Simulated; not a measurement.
# Magnetovolume behaviour of MnCo (Pm-3m)

The reference geometry is a structure from the Materials Project; nothing is relaxed.

Functional, mesh and filling: PBE, 13×13×13 k mesh, Fermi–Dirac smearing of 0.1 eV. PAW means the program on its default frozen-core files; LAPW is all-electron LAPW. Site moments are integrated in spheres about the atoms, whose radii differ between the methods.

Input of the first run:

```yaml
crystal:
  lattice:
    - [2.8536, 0.0, 0.0]
    - [0.0, 2.8536, 0.0]
    - [0.0, 0.0, 2.8536]
  atoms:
    - { symbol: Mn, position: [0.0, 0.0, 0.0], spin: 4.0 }
    - { symbol: Co, position: [0.5, 0.5, 0.5], spin: 2.0 }
magnetization:
  spin_polarized: true
kpoints:
  mp_grid: { grid: [13, 13, 13] }
scf:
  occupations: { method: fermi_dirac, width: 0.1 }
hamiltonian:
  xc: pbe
  pseudopotentials: { kind: paw }
output:
  forces: true
  stress: true
  eigenvalues: true
  populations: true
```

Command: `dft run input.yaml --threads 1 --pin off --max-ram 3072MiB --backend cpu --events-out ev --progress --plain --runs-dir out`

The input for «volume scaled by 0.74» by LAPW differs from it in these lines, output keys apart:

```diff
-    - [2.8536, 0.0, 0.0]
-    - [0.0, 2.8536, 0.0]
-    - [0.0, 0.0, 2.8536]
+    - [2.5810930985, 0.0, 0.0]
+    - [0.0, 2.5810930985, 0.0]
+    - [0.0, 0.0, 2.5810930985]
-  pseudopotentials: { kind: paw }
+  pseudopotentials: { kind: all_electron, lapw: { basis_error: 0.001 } }
```

The cell shown is scaled evenly to other volumes, and every spin-polarised run starts from the same moments.

The search for lower states is left at its default.

| V/V₀ | Å³/atom | M PAW (μB/cell) | M LAPW (μB/cell) | largest site moment, PAW (μB) | P PAW (GPa) | P LAPW (GPa) | F − F(unpolarised), PAW (meV/atom) |
| --- | --- | --- | --- | --- | --- | --- | --- |
| 0.66 | 7.67 | 1.94 | 1.96 | 1.00 | 191.1 | 191.0 | -27 |
| 0.74 | 8.60 | 2.67 | 2.68 | 1.41 | 105.8 | 105.8 | -82 |
| 0.8 | 9.29 | 3.63 | – | 2.22 | 71.4 | – | -155 |
| 0.86 | 9.99 | 3.85 | – | 2.45 | 41.6 | – | -242 |
| 0.92 | 10.69 | 3.95 | – | 2.59 | ? | – | ? |
| 0.96 | 11.15 | 3.99 | 3.99 | 2.68 | 8.7 | 8.7 | -375 |
| 1 | 11.62 | 4.03 | 4.03 | 2.75 | 0.0 | -0.1 | -423 |
| 1.04 | 12.08 | 4.06 | 4.06 | 2.83 | -7.0 | -7.0 | -469 |
| 1.1 | 12.78 | 4.10 | 4.10 | 2.94 | -14.9 | -14.9 | -533 |
| 1.25 | 14.52 | 4.35 | – | 3.22 | ? | – | -679 |

Task: Give the missing entry: row "0.92", column "P PAW (GPa)".

Result: 19.8.

Task: Fill in "F − F(unpolarised), PAW (meV/atom)" for the row "0.92".

Result: -324.

Task: What belongs in the row "1.25", column "P PAW (GPa)"?

Result: -24.4.

The moments survive down to the smallest volume, V/V₀ = 0.66 at 191 GPa, where the largest is 1.00 μB. Between V/V₀ = 0.8 and 0.74 the largest moment drops from 2.22 to 1.41 μB.

Task: Fit a third-order Birch–Murnaghan equation to the PAW pressures of the magnetic runs between 0.85 and 1.11 V₀. What are the zero-pressure volume and bulk modulus, and what do the unpolarised runs give?

Result: V = 11.62 Å³/atom (1.000 V₀), B = 195 GPa, B′ = 4.6, with a worst miss of 0.07 GPa. The unpolarised pressures, 22.1, 1.6, -8.4, -16.2, -22.4, -29.1 GPa at V/V₀ = 0.86, 0.92, 0.96, 1, 1.04, 1.1, give 10.76 Å³/atom and 252 GPa, so the moments change the volume by +8.0 %. Cell shape and inner coordinates are held, so these aren't the relaxed crystal's values unless symmetry fixes them.

 These are results for the start and cell typed. The real compound can order otherwise, in a larger cell, or not at all, since semilocal functionals at zero temperature often overstate magnetism.

Timing: 26 timed runs behind this (inputs of 2 atoms) took 2 to 56 s of wall time each (median 10 s), on one thread of Arm Neoverse V1. The hosts were shared with other jobs. The program was a development build.
